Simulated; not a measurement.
### Question
Name crystals whose computed values (plane-wave PAW r²SCAN) fall in these windows: electron conductivity mass (mₑ) 0.47 to 0.62; HSE06 gap (eV) 6.5 to 8.9; Θ_D (K) 420 to 580.

### Answer


```
crystal                                           electron conductivity mass (mₑ)  HSE06 gap (eV)  Θ_D (K)
------------------------------------------------  -------------------------------  --------------  -------
SiO2, Ama2 (Si on 8c, O on 4a, O on 8c, O on 4b)                             0.55            7.55      506
SiO2, P4_12_12 (Si on 4a, O on 8b)                                           0.53            7.51      561
NaF, rock salt                                                               0.57            8.63      504
```
Others may fit too.

Not the usual ambient phase (quartz for SiO2): SiO2, P4_12_12 (α-cristobalite); SiO2, Ama2 (Si on 8c, O on 4a, O on 8c, O on 4b). All cells were relaxed under the symmetry of their starts (and spin orders); stability against distortions was not tested throughout.

Potentials: the later of the program's two PAW sets.
